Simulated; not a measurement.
MgF₂:
```
CELL_PARAMETERS angstrom
      4.55493     0.00000     0.00000
      0.00000     4.55610     0.00000
      0.00000     0.00000     3.01197
ATOMIC_POSITIONS crystal
  Mg 0.50000 0.50000 0.50000
  Mg 0.00000 0.00000 0.00000
  F  0.80294 0.19699 0.50000
  F  0.19706 0.80301 0.50000
  F  0.30294 0.30301 0.00000
  F  0.69706 0.69699 0.00000
```

Relaxed with LDA. Special points in fractions of this cell's reciprocal vectors: Γ (0.000, 0.000, 0.000); X (0.500, 0.000, 0.000); S (0.500, 0.500, 0.000); Y (0.000, 0.500, 0.000); Z (0.000, 0.000, 0.500); U (0.500, 0.000, 0.500); R (0.500, 0.500, 0.500); T (0.000, 0.500, 0.500).

**Question.** List the band energies nearest the valence-band maximum at these points for plane-wave PAW LDA.

**Answer.** In eV from the valence-band maximum; about four levels below and three above (degenerate sets whole), none deeper than 8.9 eV; points with the same levels are listed once.

```tsv
k	below	above
Γ	-0.75 -0.33 -0.33 0.00	7.09 12.15 12.15
X	-1.03 -1.03 -0.41 -0.41	9.54 9.54 13.39 13.39
S	-1.01 -1.01 -0.85 -0.85	11.24 11.24 11.35 11.35
Z	-1.28 -1.28 -0.93 -0.93	11.86 11.86 14.83 14.83
U	-0.79 -0.79 -0.72 -0.72	12.72 12.72 13.51 13.51
R	-0.66 -0.66 -0.51 -0.51	13.15 13.15 13.44 13.44
T	-0.79 -0.79 -0.72 -0.72	12.72 12.72 13.50 13.50
```

Space group P4_2/mnm (rutile). The cell was relaxed with LDA under the symmetry of its start. Point labels and valley counts follow the cell and symmetry of the run, lower than the named group.

Potentials: the later of the program's two PAW sets.
